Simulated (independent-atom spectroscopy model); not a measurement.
## X-ray reflectivity of WO₃ / Si

Simulated: specular X-ray reflectivity by Parratt recursion with Névot-Croce roughness and Henke factors; no beam divergence or background; θ is the grazing angle of incidence, not 2θ. Photon energy 8047.8 eV; layers from the top.

```
layer  density (g/cm³)  thickness (nm)  roughness of its top (nm)
  WO₃              6.5            34.4                       0.42
   Si             2.33       substrate                       0.92
```

(θ (°), log₁₀ R): (0.080, -0.01), (0.110, -0.02), (0.140, -0.03), (0.170, -0.03), (0.200, -0.04), (0.230, -0.05), (0.260, -0.07), (0.290, -0.10), (0.320, -0.18), (0.350, -0.71), (0.380, -0.76), (0.410, -1.37), (0.440, -1.34), (0.470, -1.34), (0.500, -1.99), (0.530, -1.86), (0.560, -1.72), (0.590, -2.13), (0.620, -2.49), (0.650, -2.12), (0.680, -2.20), (0.710, -2.71), (0.740, -2.72), (0.770, -2.45), (0.800, -2.60), (0.830, -3.08), (0.860, -2.98), (0.890, -2.76), (0.920, -2.92), (0.950, -3.34), (0.980, -3.24), (1.010, -3.06), (1.040, -3.20), (1.070, -3.56), (1.100, -3.50), (1.130, -3.33), (1.160, -3.44), (1.190, -3.74), (1.220, -3.75), (1.250, -3.60)

The reflectivity stays below one half from 0.35° on. Away from its ends the grid shows 8 minima deeper than 0.02 in log₁₀ R, and log₁₀ R is -3.6 at 1.25°.
